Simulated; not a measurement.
A geometry of Zr away from equilibrium: step 3 of the relaxation of a relaxed Zr cell displaced along its unstable phonon at q = (½, 0, 0) of its primitive reciprocal cell (97i cm⁻¹), largest move 0.15 Å. All values below come from PBE (plane waves to 420 eV, PAW, scalar-relativistic). Γ-centred k-mesh 6×11×11 on the run's cell (coarser than for final values), Fermi–Dirac smearing 0.05 eV. The plane waves were selected for a different cell earlier on the path.

```
Zr
1.0
    5.63188     0.00000     0.00000
    0.00000     2.91419     0.00000
    0.00000     0.00000     2.93138
Zr
2
Cartesian
  0.00000   0.00000  -0.54314
  2.81594   0.00000   0.54314
```

Task: Give the Cartesian forces on all atoms (eV/Å).

Result: 
```
atom    Fx    Fy     Fz
----  ----  ----  -----
Zr1   0.00  0.00  -0.79
Zr2   0.00  0.00   0.79
```

The path ends in P6/mmm (No. 191) (AFLOW prototype A_hP1_191_a (A_f, as in Sn)). No spin polarisation in the result.

The run could not lose the symmetry of its start, so the end can be a saddle point.

The end of the path is a generated cell of Zr: the first start was made by placing the elements on the sites of a structure type, and the end was not matched to a known phase here, so it may be hypothetical. Known forms of Zr include space group No. 194.
